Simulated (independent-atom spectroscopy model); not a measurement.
# Cr₅Se₈: electron backscattering and penetration

Material: Cr₅Se₈, density 5.564 g/cm³ (from a DFT-relaxed cell). Monte Carlo simulation with 6000 electron tracks, free-atom Dirac elastic cross sections and the Joy-Luo stopping power; no straggling, secondaries or channelling.

Beam tilt 70° from the normal.

```tsv
beam (keV)	backscatter coefficient	mean exit energy / beam energy	depth holding 99 % of tracks (nm)	median deposition depth (nm)	radius holding 90 % of exits (nm)
2	0.56	0.76	39	8.1	25
10	0.60	0.82	470	120	280
30	0.59	0.83	2900	750	1800
```

Run: 0.98 s of CPU time on 1 thread of Intel(R) Xeon(R) Processor @ 2.60GHz (shared host), peak memory 0.87 GiB.
